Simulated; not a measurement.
What moves the field gradients of Sb2Se3?

Cell of run 1: a COD entry, atoms as given.

Space group Pnma (No. 62); a = 11.7700, b = 3.9620, c = 11.6200 Å.

| site | Wyckoff | site symmetry | x | y | z |
| --- | --- | --- | --- | --- | --- |
| Sb1 | 4c | .m. | 0.0305 | 0.2500 | 0.3280 |
| Sb5 | 4c | .m. | 0.1478 | 0.7500 | 0.0397 |
| Se9 | 4c | .m. | 0.0534 | 0.2500 | 0.8732 |
| Se13 | 4c | .m. | 0.1302 | 0.7500 | 0.4434 |
| Se17 | 4c | .m. | 0.2132 | 0.2500 | 0.1935 |

One atom of each set is listed.

Relaxed positions (PBE, cell held):

Sb1 (0.0256, 0.2500, 0.3284)
Sb5 (0.1488, 0.7500, 0.0391)
Se9 (0.0554, 0.2500, 0.8689)
Se13 (0.1289, 0.7500, 0.4475)
Se17 (0.2152, 0.2500, 0.1958)

All runs are DFT with the program (plane waves and PAW, scalar-relativistic unless spin–orbit coupling is named, Γ-centred meshes, Fermi–Dirac smearing where given) in this cell.

Run 1: PBE, atoms as given; 420 eV, 3×7×3 k-points, smearing 0.02 eV.
Run 2: PBE, atoms relaxed; 420 eV, 3×7×3 k-points, smearing 0.02 eV.
Run 3: r2SCAN, at the relaxed atoms; 500 eV, 3×7×3 k-points, smearing 0.02 eV.
Run 4: PBE, at the relaxed atoms; 550 eV, 3×7×3 k-points, smearing 0.02 eV.

| run | Sb1 V_zz (η) | Sb5 V_zz (η) | Se9 V_zz (η) | Se13 V_zz (η) |
| --- | --- | --- | --- | --- |
| 1 | -13.00 (0.42) | -17.35 (0.01) | 16.66 (0.82) | -28.6 (0.25) |
| 2 | -10.43 (0.50) | -13.74 (0.02) | 15.27 (0.95) | -26.4 (0.12) |
| 3 | ? | ? | ? | ? |
| 4 | -10.42 (0.50) | -13.75 (0.02) | 15.26 (0.95) | -26.4 (0.12) |

V_zz in 10²¹ V/m²; 4 of the 5 sets of like atoms are followed.

Problem. Estimate the row of run 3.

Solution. Sb1: -11.58 (0.49); Sb5: -15.33 (0.04); Se9: 16.53 (0.89); Se13: -27.8 (0.14). It lies nearest to run 4, from whose tensors on these sites it differs by 1.59 at most (largest principal value of the difference, on Sb5). Taken one at a time, the positions of the atoms (as given or relaxed) move the tensors on these sites by up to 3.82 (largest principal value of the change, on Sb5), the functional (r2SCAN with its higher cutoff) by 1.59 (Sb5), the cutoff by 0.01.

Without spin–orbit coupling (the program notes it for Sb) the gradients can shift by some per cent, and by up to a factor of two, as the program warns. With these PAW files V_zz is typically within 2 to 3 % of all-electron values, but misses above 10 % occur on Sb. In runs 1, 3 the atoms aren't at the calculated equilibrium (largest force 0.44, 0.32 eV/Å).

Cost: 4 timed runs behind this (inputs of 20 atoms) took 54 s to 2.8 min of wall time each, on 2 threads of Intel Xeon Platinum 8488C (Sapphire Rapids). Launch command: `dft run input.yaml --threads 2 --pin off --max-ram 5120MiB --backend cpu --events-out ev --progress --plain --runs-dir out`. The hosts were shared, so the times are rough. The program was a development build.
